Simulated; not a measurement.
Input:

Input:
```yaml
crystal:
  lattice:
    - [1.5708216086, -5.0705244953, 0.0]
    - [1.5708216086, 5.0705244953, 0.0]
    - [0.0, 0.0, 4.4639513713]
  atoms:
    - { symbol: Zr, position: [0.6432876003, 0.3567123997, 0.25] }
    - { symbol: Ir, position: [0.9084750359, 0.0915249641, 0.25] }
    - { symbol: Zr, position: [0.3567123997, 0.6432876003, 0.75] }
    - { symbol: Ir, position: [0.0915249641, 0.9084750359, 0.75] }
kpoints:
  mp_grid: { grid: [14, 14, 9] }
  band_path:
    path:
      - [[0.0, 0.0, 0.0], [-0.5, 0.5, 0.0], [-0.2739931888, 0.7260068112, 0.0]]  # Γ-Y-C_0
      - [[0.2739931888, 0.2739931888, 0.0], [0.0, 0.0, 0.0], [0.0, 0.0, 0.5], [0.2739931888, 0.2739931888, 0.5]]  # Σ_0-Γ-Z-A_0
      - [[-0.2739931888, 0.7260068112, 0.5], [-0.5, 0.5, 0.5], [-0.5, 0.5, 0.0]]  # E_0-T-Y
      - [[0.0, 0.0, 0.0], [0.0, 0.5, 0.0], [0.0, 0.5, 0.5], [0.0, 0.0, 0.5], [-0.5, 0.5, 0.5]]  # Γ-S-R-Z-T
    npoints: 10
basis: { xc_grid: 2 }
hamiltonian:
  xc: pbesol
  pseudopotentials: { paw: { folder: ./paw }, kind: paw }
scf:
  n_extra_bands: 8
  convergence: { dr2_threshold: 0.0000000001 }
  occupations: { method: gaussian, width: 0.1 }
checkpoint: { write: metal.run }
output:
  forces: true
  stress: true
  eigenvalues: true
  cutoff_correction: 700 eV
  dos:
    e_range: [-15.0, 12.0]
    de: 0.05
    nscf_kmesh: { grid: [21, 21, 14] }
    projected: { site_lists: { cell: [Ir, Zr] } }
```

Output (shortened):

```
Pseudopotential: Zr, paw, valence charge 12
Pseudopotential: Ir, paw, valence charge 17
Functional definition: PBEsol
Crystal: 4 atoms, lattice volume = 71.110 Å³
Basis set: ecut = 420 eV, 1391 PW (Γ), exchange–correlation on 72×72×60 points (8 copies of the dense FFT grid, shifted against one another)
Bands: 37, of which v1, the nominal top of the filled ones, is band 29 counted from 1 (28 counted from 0)
Symmetry: 8 space group operations
Space group: Cmcm (ITA 63), of the structure as read, at distance tolerance 4.1e-5 Å
k-points: 285 of 1764
SCF iter   1: F=—  HF=-31864.193351 eV  |F-HF|=—  |Δ(HF+E_count)|=         —  Δρ=1.21e-1  dr2=1.94e1  ethr=3.10e-3  ⟨swp⟩=5.4  Hψ=34927  notcnv=0
preconditioner: auto → Kerker (q_TF=auto, 2.637 Å⁻¹)
SCF iter   2: F=—  HF=-31862.207318 eV  |F-HF|=—  |Δ(HF+E_count)|=    1.99e0  Δρ=6.03e-2  dr2=5.04e0  ethr=3.10e-3  ⟨swp⟩=2.0  Hψ=17415  notcnv=0  defer=548
SCF iter   3: F=—  HF=-31861.558462 eV  |F-HF|=—  |Δ(HF+E_count)|=   6.49e-1  Δρ=7.23e-3  dr2=5.87e-2  ethr=3.10e-3  ⟨swp⟩=2.1  Hψ=15286  notcnv=0  defer=548
SCF iter   4: F=—  HF=-31861.545825 eV  |F-HF|=—  |Δ(HF+E_count)|=   1.26e-2  Δρ=1.41e-3  dr2=1.26e-3  ethr=1.01e-4  ⟨swp⟩=2.5  Hψ=19050  notcnv=0  defer=552
SCF iter   5: F=—  HF=-31861.545914 eV  |F-HF|=—  |Δ(HF+E_count)|=   8.86e-5  Δρ=4.05e-4  dr2=1.72e-4  ethr=2.17e-6  ⟨swp⟩=2.2  Hψ=17870  notcnv=0  defer=552
SCF iter   6: F=—  HF=-31861.545879 eV  |F-HF|=—  |Δ(HF+E_count)|=   3.49e-5  Δρ=6.67e-5  dr2=3.22e-6  ethr=2.97e-7  ⟨swp⟩=2.0  Hψ=13523  notcnv=0  defer=552
SCF iter   7: F=—  HF=-31861.545866 eV  |F-HF|=—  |Δ(HF+E_count)|=   1.29e-5  Δρ=1.34e-5  dr2=1.33e-7  ethr=5.56e-9  ⟨swp⟩=2.1  Hψ=13786  notcnv=0  defer=552
SCF iter   8: F=—  HF=-31861.545866 eV  |F-HF|=—  |Δ(HF+E_count)|=   9.55e-9  Δρ=2.82e-6  dr2=5.27e-9  ethr=2.29e-10  ⟨swp⟩=2.3  Hψ=15563  notcnv=0  defer=552
SCF iter  10: F=-31861.545866 eV  HF=-31861.545866 eV  |F-HF|=7.28e-12  |Δ(HF+E_count)|=  5.82e-11  Δρ=8.78e-8  dr2=7.49e-12  ethr=1.00e-12  ⟨swp⟩=9.6  Hψ=42851  notcnv=0
SCF 1 converged in 10 iterations: F = -31861.545866 eV  dr2 = 7.49e-12
NSCF: frozen V_eff on 114 k-points
NSCF: frozen V_eff on 968 k-points
SCF converged after 10 iterations
Free energy (F): -31861.545866 eV
Harris-Foulkes:  -31861.545866 eV  (|F-HF|=7.28e-12)
Internal energy: -31861.534953 eV  (E = F + TS)
E sigma→0 (E₀):  -31861.540410 eV
Entropy (-TS):   -0.010913 eV (-2.728 meV/atom)
Estimated correction to a cutoff of 700 eV: -0.003460 eV
Fermi energy:    18.982008 eV
--- Per-component energies (eV) ---
  E_band       = -443.032170
  E_kinetic    = 1717.850363
  E_local      = -4013.290722  (includes V_loc(G=0)·N_el)
  E_nonlocal   = 538.908678
  E_hartree    = 1476.033318
  E_xc         = -767.892142
  E_vxc        = -880.814989  (∫ρ·V_xc dr)
  E_paw        = -24080.166064  (= ΣΔE_a)
  E_vpaw       = -757.752847  (= ΣTr[D̂ρ^β])
  E_aug_tail   = 0.000672  (compensation charges beyond the density's cutoff)
  E_ewald      = -6733.841193
  E_core_change = 0.862138  (= ΣΔE_core)
  E_smearing   = -0.010913  (= −TS)
  E_closure    = 0.000000  (closes the sum)
  Σ components = -31861.545866   (vs F -31861.545866, Δ=0.00e0)
  [band-id]    e_kinetic+e_local+e_nonlocal+2·e_hartree+e_vxc+e_vpaw+e_augmentation_tail = -443.032211   (vs E_band -443.032170, Δ=-4.06e-5)
--- Forces (eV/Å), atoms counted from 1 ---
  atom   1  Zr     0.00000000     0.00017419     0.00000000
  atom   2  Ir     0.00000000    -0.00003565     0.00000000
  atom   3  Zr     0.00000000    -0.00017419     0.00000000
  atom   4  Ir     0.00000000     0.00003565     0.00000000
  max |Σ_I F_I| component: 0.0 eV/Å
--- Stress (GPa, compression-positive) ---
        0.001424       0.000000       0.000000
        0.000000      -0.001679       0.000000
        0.000000       0.000000      -0.000634
  P = ⅓ Tr σ = -0.0003 GPa (-0.003 kbar)
--- Band table (eV; the first three rows and the last of 285) ---
  k-point 0: bands = ["-72.8975", "-72.8889", "-29.8017", "-29.7387", "-29.6871", "-29.6828", "-29.6680", "-29.6561", "-29.5588", "-29.5198", "-7.7776", "-7.7536", "-7.5414", "-7.5262", "-7.4154", "-7.3581", "11.1589", "13.6161", "14.0338", "14.3187", …
  k-point 1: bands = ["-72.8972", "-72.8891", "-29.8223", "-29.7366", "-29.7204", "-29.6865", "-29.6686", "-29.6466", "-29.5224", "-29.5080", "-7.7706", "-7.7566", "-7.5542", "-7.5308", "-7.4148", "-7.3610", "11.2998", "13.6087", "13.9084", "14.4249", …
  k-point 2: bands = ["-72.8965", "-72.8899", "-29.8598", "-29.7880", "-29.7226", "-29.6848", "-29.6702", "-29.6403", "-29.4752", "-29.4666", "-7.7619", "-7.7521", "-7.5867", "-7.5451", "-7.4128", "-7.3689", "11.7020", "13.5739", "13.9494", "14.6137", …
  k-point 284: bands = ["-72.8939", "-72.8924", "-29.9693", "-29.9530", "-29.6791", "-29.6756", "-29.6483", "-29.6459", "-29.3625", "-29.3551", "-7.8587", "-7.8470", "-7.5439", "-7.5435", "-7.3992", "-7.3882", "13.7824", "13.9127", "15.0252", "15.2295", …
```

Cost: roughly 4 core-minutes on shared cores.

The start of the workflow was typed in or built on a structure type; the Crystallography Open Database copy checked does not list it. COD files the formula under space group No. 221, so this cell is another polymorph or a model. Its standing as an ambient phase is unchecked. The PBEsol relaxation kept the symmetry of its start; whether a distortion lowers the energy is not shown. No spin polarisation was allowed. Spin–orbit coupling is left out wherever it is not named.

Potentials: the earlier of the program's two PAW sets. The files were generated under PBE; for other functionals the program regenerates the frozen cores, and for LDA and PBEsol the local potential too.

The program is a plane-wave DFT code.
